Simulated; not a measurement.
Input:

Input:
```yaml
crystal:
  lattice:
    - [3.2185332941, 0.0, 0.0]
    - [-1.6092666471, 2.7873315957, 0.0]
    - [0.0, 0.0, 5.2432052196]
  atoms:
    - { symbol: Ga, position: [0.6666666667, 0.3333333333, 0.4991189883] }
    - { symbol: Ga, position: [0.3333333333, 0.6666666667, 0.9991189883] }
    - { symbol: N, position: [0.6666666667, 0.3333333333, 0.8758810117] }
    - { symbol: N, position: [0.3333333333, 0.6666666667, 0.3758810117] }
kpoints:
  mp_grid: { grid: [10, 10, 5] }
basis: { xc_grid: 2 }
hamiltonian:
  xc: pbe
  pseudopotentials: { paw: { folder: ./paw }, kind: paw }
scf:
  occupations: { method: gaussian, width: 0.01 }
relax:
  f_tol: 0.01
  max_steps: 60
  cell: { stress_tol: 0.03 }
output: { eigenvalues: true }
```

Output (shortened):

```
Pseudopotential: Ga, paw, valence charge 13
Pseudopotential: N, paw, valence charge 5
Functional definition: PBE
Crystal: 4 atoms, lattice volume = 47.037 Å³
Basis set: ecut = 420 eV, 941 PW (Γ), exchange–correlation on 48×48×72 points (8 copies of the dense FFT grid, shifted against one another)
Bands: 22, of which v1, the nominal top of the filled ones, is band 18 counted from 1 (17 counted from 0)
Symmetry: 12 space group operations
Space group: P63mc (ITA 186), of the structure as read, at distance tolerance 3.6e-5 Å
k-points: 42 of 500 (time reversal used)
SCF iter   1: F=—  HF=-8337.150820 eV  |F-HF|=—  |Δ(HF+E_count)|=         —  Δρ=1.09e-1  dr2=4.85e0  ethr=3.10e-3  ⟨swp⟩=4.9  Hψ=3780  notcnv=0
preconditioner: auto → Resta (q_TF=auto, 2.609 Å⁻¹)
SCF iter   2: F=—  HF=-8335.944283 eV  |F-HF|=—  |Δ(HF+E_count)|=    1.21e0  Δρ=4.59e-2  dr2=5.23e-1  ethr=3.10e-3  ⟨swp⟩=2.1  Hψ=2185  notcnv=0
SCF iter   3: F=—  HF=-8335.860472 eV  |F-HF|=—  |Δ(HF+E_count)|=   8.38e-2  Δρ=1.79e-2  dr2=1.11e-1  ethr=1.45e-3  ⟨swp⟩=2.0  Hψ=1107  notcnv=0
SCF iter   4: F=—  HF=-8335.847259 eV  |F-HF|=—  |Δ(HF+E_count)|=   1.32e-2  Δρ=3.29e-3  dr2=6.31e-3  ethr=3.08e-4  ⟨swp⟩=3.0  Hψ=1838  notcnv=0
SCF iter   5: F=—  HF=-8335.845597 eV  |F-HF|=—  |Δ(HF+E_count)|=   1.66e-3  Δρ=2.74e-3  dr2=2.22e-3  ethr=1.75e-5  ⟨swp⟩=2.1  Hψ=1843  notcnv=0
SCF iter   6: F=—  HF=-8335.847178 eV  |F-HF|=—  |Δ(HF+E_count)|=   1.58e-3  Δρ=7.33e-4  dr2=1.93e-4  ethr=6.16e-6  ⟨swp⟩=2.9  Hψ=1848  notcnv=0
SCF iter   7: F=—  HF=-8335.847339 eV  |F-HF|=—  |Δ(HF+E_count)|=   1.61e-4  Δρ=1.11e-4  dr2=6.68e-6  ethr=5.35e-7  ⟨swp⟩=2.0  Hψ=1810  notcnv=0
SCF iter   8: F=—  HF=-8335.847356 eV  |F-HF|=—  |Δ(HF+E_count)|=   1.65e-5  Δρ=1.63e-5  dr2=1.03e-7  ethr=1.86e-8  ⟨swp⟩=2.0  Hψ=1680  notcnv=0
SCF iter   9: F=-8335.847356 eV  HF=-8335.847356 eV  |F-HF|=3.11e-9  |Δ(HF+E_count)|=   1.59e-7  Δρ=2.43e-6  dr2=3.02e-9  ethr=2.78e-10  ⟨swp⟩=5.0  Hψ=4081  notcnv=0
SCF 1 converged in 9 iterations: F = -8335.847356 eV  dr2 = 3.02e-9
relax step   1: F+E_penalty+E_count = -8335.84735573 eV  Δ(F+E_penalty+E_count) = +0.000e0 eV  max|allowed force component| = 1.717e-3 eV/Å  Δτ_max = 0.0000 Å  P = +0.021 GPa  Ω = 47.037 Å³  (9 SCF iters, dr2 threshold 1.00e-7 eV, accepted)
Crystal: 4 atoms, lattice volume = 47.037 Å³
iter 1 solved again at ethr=2.16e-8 eV; its pass at ethr=3.10e-3 eV (dr2=7.77e-6 eV) is discarded
SCF iter   1: F=—  HF=-8335.847347 eV  |F-HF|=—  |Δ(HF+E_count)|=         —  Δρ=2.62e-6  dr2=3.13e-9  ethr=2.16e-8  ⟨swp⟩=3.0  Hψ=6763  notcnv=0
preconditioner: auto → Resta (q_TF=auto, 2.609 Å⁻¹)
SCF iter   2: F=—  HF=-8335.847356 eV  |F-HF|=—  |Δ(HF+E_count)|=   8.39e-6  Δρ=1.73e-6  dr2=1.51e-9  ethr=8.69e-12  ⟨swp⟩=2.0  Hψ=1681  notcnv=0
SCF iter   3: F=—  HF=-8335.847356 eV  |F-HF|=—  |Δ(HF+E_count)|=   1.71e-9  Δρ=8.65e-7  dr2=1.84e-10  ethr=4.20e-12  ⟨swp⟩=2.0  Hψ=1611  notcnv=0
SCF iter   4: F=—  HF=-8335.847356 eV  |F-HF|=—  |Δ(HF+E_count)|=  1.09e-11  Δρ=4.05e-7  dr2=2.22e-11  ethr=1.00e-12  ⟨swp⟩=2.0  Hψ=1543  notcnv=0
SCF iter   5: F=-8335.847356 eV  HF=-8335.847356 eV  |F-HF|=7.28e-12  |Δ(HF+E_count)|=  1.82e-11  Δρ=2.74e-7  dr2=1.01e-11  ethr=1.00e-12  ⟨swp⟩=5.0  Hψ=3932  notcnv=0
SCF 2 converged in 5 iterations: F = -8335.847356 eV  dr2 = 1.01e-11
relax step   2: F+E_penalty+E_count = -8335.84735573 eV  Δ(F+E_penalty+E_count) = -4.475e-10 eV  max|allowed force component| = 1.719e-3 eV/Å  Δτ_max = 0.0000 Å  P = +0.021 GPa  Ω = 47.037 Å³  stress off target by 2.26e-2 GPa  SCF on the basis re-selected at …
basis re-selected at this cell: Δ(F+E_penalty+E_count) = -4.475e-10 eV, ΔP = +0.000 GPa vs the last step
the relaxation is at rest under the 12 symmetry operations that the run kept from its start: a minimum is not shown …
SCF converged after 5 iterations
Stability not checked: this state was not tested for a lower state beside it, because too few of the mixer's solves of this state at the end of the SCF gave a …
Free energy (F): -8335.847356 eV
Harris-Foulkes:  -8335.847356 eV  (|F-HF|=7.28e-12)
Internal energy: -8335.847356 eV  (E = F + TS)
E sigma→0 (E₀):  -8335.847356 eV
Fermi energy:    10.104388 eV
--- Per-component energies (eV) ---
  E_band       = -24.448623
  E_kinetic    = 479.593639
  E_local      = -2878.737423  (includes V_loc(G=0)·N_el)
  E_nonlocal   = -109.533458
  E_hartree    = 1808.633861
  E_xc         = -243.924087
  E_vxc        = -260.932113  (∫ρ·V_xc dr)
  E_paw        = -4249.073018  (= ΣΔE_a)
  E_vpaw       = -872.108463  (= ΣTr[D̂ρ^β])
  E_aug_tail   = 0.001625  (compensation charges beyond the density's cutoff)
  E_ewald      = -3142.808494
  E_smearing   =  0.000000  (= −TS)
  E_closure    = 0.000000  (closes the sum)
  Σ components = -8335.847356   (vs F -8335.847356, Δ=0.00e0)
  [band-id]    e_kinetic+e_local+e_nonlocal+2·e_hartree+e_vxc+e_vpaw+e_augmentation_tail = -24.448471   (vs E_band -24.448623, Δ=1.52e-4)
--- Forces (eV/Å), atoms counted from 1 ---
  atom   1  Ga     0.00000000     0.00000000     0.00171978
  atom   2  Ga     0.00000000     0.00000000     0.00171978
  atom   3  N      0.00000000     0.00000000    -0.00171758
  atom   4  N      0.00000000     0.00000000    -0.00171758
  max |Σ_I F_I| component: 4.39e-6 eV/Å
--- Stress (GPa, compression-positive) ---
        0.022582       0.000000       0.000000
        0.000000       0.022582       0.000000
        0.000000       0.000000       0.017302
  P = ⅓ Tr σ = 0.0208 GPa (0.208 kbar)
--- Band table (eV; the first three rows and the last of 42) ---
  k-point 0: bands = ["-6.4842", "-5.6804", "-4.2120", "-4.1981", "-4.1981", "-4.1430", "-4.1430", "-3.9707", "-3.9707", "-3.8810", "-3.8810", "-2.6258", "2.3932", "8.2536", "8.2536", "9.2128", "9.2486", "9.2486", "10.9601", "13.3148", "18.2722", "18.9902"]
  k-point 1: bands = ["-6.3769", "-5.7163", "-4.1961", "-4.1961", "-4.1749", "-4.1512", "-4.1512", "-3.9590", "-3.9590", "-3.8868", "-3.8868", "-2.9825", "3.0537", "8.1217", "8.3443", "8.3443", "9.1494", "9.1494", "11.8741", "13.3894", "18.0074", "18.9425"]
  k-point 2: bands = ["-6.1140", "-5.8541", "-4.1873", "-4.1873", "-4.1700", "-4.1700", "-4.0112", "-3.9321", "-3.9321", "-3.9047", "-3.9047", "-3.6015", "4.5701", "6.3692", "8.5859", "8.5859", "8.8936", "8.8936", "12.9791", "13.4461", "17.5749", "17.8140"]
  k-point 41: bands = ["-5.5454", "-5.5320", "-4.1126", "-4.0914", "-4.0798", "-4.0380", "-3.9592", "-3.9567", "-3.9243", "-3.9164", "-2.2991", "-2.1850", "3.2175", "3.3367", "5.0365", "5.7374", "7.5336", "7.8211", "15.3564", "15.4101", "16.4223", "16.9725"]
--- Relaxed structure (1 steps of the walk, 1 accepted, 1 SCFs on fresh bases) ---
  F+E_penalty+E_count = -8335.84735573 eV   max|allowed force component| = 1.719e-3 eV/Å   (the final SCF, on the basis selected at the relaxed cell)
  cell:  # Å, volume = 47.0374 Å³
    - [3.2185332941481444, 2.8867462985616992e-11, 0.0]
    - [-1.609266647099072, 2.7873315956438725, 0.0]
    - [0.0, 0.0, 5.2432052196]
  atoms:
    - { symbol: Ga, position: [0.6666666666666667, 0.33333333333333326, 0.4991189883] }
    - { symbol: Ga, position: [0.33333333333333337, 0.6666666666666666, 0.9991189883] }
    - { symbol: N, position: [0.6666666666666667, 0.33333333333333326, 0.8758810117] }
    - { symbol: N, position: [0.33333333333333337, 0.6666666666666666, 0.3758810117] }
```

Cost: about 14 core-seconds (a rough figure) on shared cores.

Space group P6_3mc (wurtzite). Symmetry was held in the PBE relaxation. Spin–orbit coupling is left out wherever it is not named.

Potentials: the earlier of the program's two PAW sets.

The program is a plane-wave DFT code.
